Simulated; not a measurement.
Candidates compared on computed values. The energy that a pulse needs to warm a small volume, and the thermal time constant, scale with heat capacity per volume.

The yardstick is sapphire. A cube of 20 nm edge is warmed by 100 K from 300 K, with the heat capacity held at its 300 K value. All rows have a gap.

Levels of theory: C_V, highest phonon, zero-point energy, vibrational entropy: LDA, harmonic phonons over the whole zone; volume per atom: LDA, relaxed cell.

Runs started from generated or typed cells of the structure named: sapphire. No claim is made that these are known or stable phases: SiO2 (Ama2, oS24). Spin–orbit coupling is left out unless named.

| crystal | C_V at 300 K (J/(K·mol of atoms)) | V (Å³/atom) | highest phonon (cm⁻¹) | zero-point energy (meV/atom) | vibrational entropy at 300 K (J/(K·mol of atoms)) |
|---|---|---|---|---|---|
| LiH (rock salt) | 13.0 | 7.47 | 1106 | 118 | 8.7 |
| SiO2 (Ama2, oS24) | 14.9 | 14.94 | 1242 | 104 | 14.8 |
| CaO (rock salt) | 20.8 | 13.04 | 569 | 56 | 19.5 |
| sapphire (α-Al2O3), reference | 15.8 | 8.32 | 898 | 93 | 10.3 |
| NaF (rock salt) | 22.2 | 11.41 | 427 | 45 | 24.1 |

Model: share of the Dulong–Petit value = C_V/24.94; C per volume = C_V/(0.6022 V); energy = C per volume × edge³ × ΔT, with 1 nm³ = 10⁻²¹ cm³.

Task: Compute share of 3R, heat capacity per volume and energy for CaO, showing the steps.

Result: 
1. share of 3R: 100 × 20.8/24.94 = 83 %
2. heat capacity per volume: 20.8/(0.6022 × 13.04) = 2.649 J/(K·cm³)
3. energy: 2.649 × 20³ × 100 × 10⁻⁶ = 2.1 fJ

Task: Which order results for heat capacity per volume (lowest first)?

Result: The same steps for every row:

| crystal | share of 3R (%) | C per volume (J/(K·cm³)) | energy (fJ) |
|---|---|---|---|
| LiH (rock salt) | 52 | 2.890 | 2.3 |
| SiO2 (Ama2, oS24) | 60 | 1.656 | 1.3 |
| CaO (rock salt) | 83 | 2.649 | 2.1 |
| sapphire (α-Al2O3), reference | 63 | 3.154 | 2.5 |
| NaF (rock salt) | 89 | 3.231 | 2.6 |

Ranking by heat capacity per volume, lowest first: SiO2 (Ama2, oS24) (1.656 ± 0.089), CaO (2.649 ± 0.14), LiH (2.890 ± 0.16), sapphire (3.154 ± 0.17) ≈ NaF (3.231 ± 0.17). The ± follows from allowances picked for this note (C_V 2 %, volume per atom 4 %, 3 % for the model), carried to first order and added in quadrature; ≈ joins neighbours closer than their two ± added in quadrature. 3 of the 4 others clearly beat the reference on this figure.

Constant-volume harmonic values; C_P is higher, by little in stiff crystals and by several percent in soft ones. Where several phases of a formula are at hand, those over 0.1 eV/atom above the lowest were not drawn (by r²SCAN where it compared them, else by the largest value; a layered or molecular lowest phase counts only with a dispersion term); other phases could lie lower still. The rows are a sample and no shortlist: familiar crystals first, some related and some not, whatever their agreement with measurement; tables with many equal figures were not kept. Limits of the draw: crystals with a gap; no unfamiliar magnets, and cubic perovskites only if shown or known to be stable. As a rule kept out of such tables: 4f compounds, open-shell compounds run without a Hubbard term, cells found unstable in the tests at hand, cells close to a higher symmetry, and runs set to a pressure or over 12 % in volume from the crystal's fullest run.
